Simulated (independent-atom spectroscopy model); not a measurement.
# X-ray reflectivity of AlN / InSb / NiO / B₄C / SrTiO₃

Calculated: specular X-ray reflectivity by Parratt recursion with Névot-Croce roughness and Henke factors; no beam divergence or background; θ is the grazing angle of incidence, not 2θ. Photon energy 8047.8 eV; layers from the top.

```
 layer  density (g/cm³)  thickness (nm)  roughness of its top (nm)
   AlN             2.99            15.7                       0.77
  InSb             5.36            1.95                       0.34
   NiO             5.91            24.7                       0.26
   B₄C              2.4            2.93                       0.74
SrTiO₃             5.12       substrate                       0.88
```

(θ (°), log₁₀ R): (0.070, 0.00), (0.090, 0.00), (0.110, -0.01), (0.130, -0.01), (0.150, -0.01), (0.170, -0.01), (0.190, -0.01), (0.210, -0.02), (0.230, -0.02), (0.250, -0.04), (0.270, -0.07), (0.290, -0.16), (0.310, -0.35), (0.330, -0.35), (0.350, -0.43), (0.370, -1.15), (0.390, -1.36), (0.410, -1.00), (0.430, -1.31), (0.450, -2.17), (0.470, -1.91), (0.490, -1.89), (0.510, -2.51), (0.530, -2.11), (0.550, -1.71), (0.570, -1.74), (0.590, -2.24), (0.610, -4.25), (0.630, -2.32), (0.650, -2.05), (0.670, -2.19), (0.690, -2.73), (0.710, -3.04), (0.730, -2.63), (0.750, -2.61), (0.770, -3.03), (0.790, -3.41), (0.810, -2.83), (0.830, -2.64), (0.850, -2.79), (0.870, -3.43), (0.890, -4.19), (0.910, -3.16), (0.930, -2.94), (0.950, -3.09), (0.970, -3.61), (0.990, -4.32), (1.010, -3.70), (1.030, -3.55), (1.050, -3.82), (1.070, -4.40), (1.090, -3.97), (1.110, -3.63), (1.130, -3.63), (1.150, -3.97), (1.170, -4.92), (1.190, -4.39), (1.210, -3.92), (1.230, -3.84), (1.250, -4.02)

The reflectivity stays below one half from 0.31° on. Away from its ends the grid shows 10 minima deeper than 0.02 in log₁₀ R, and log₁₀ R is -4.0 at 1.25°.
